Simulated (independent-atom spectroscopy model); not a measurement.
Model calculation of the refractive index n = 1 − δ + i β from Henke atomic scattering factors, independent atoms; the tables cover 30 eV to 30 keV.

The intended calculation: NdCuGe₂, density 7.613 g/cm³, photon energy 5414.7 eV.

Problem. This was typed. What does the program do?

```yaml
formula: NdCuGe2
density: -7.613   # g/cm3
photon_energy: 5414.7   # eV
```

Solution. It refuses the input: density must be positive. The density has a minus sign. The sound input gives δ = 4.402e-05 and β = 2.926e-06.
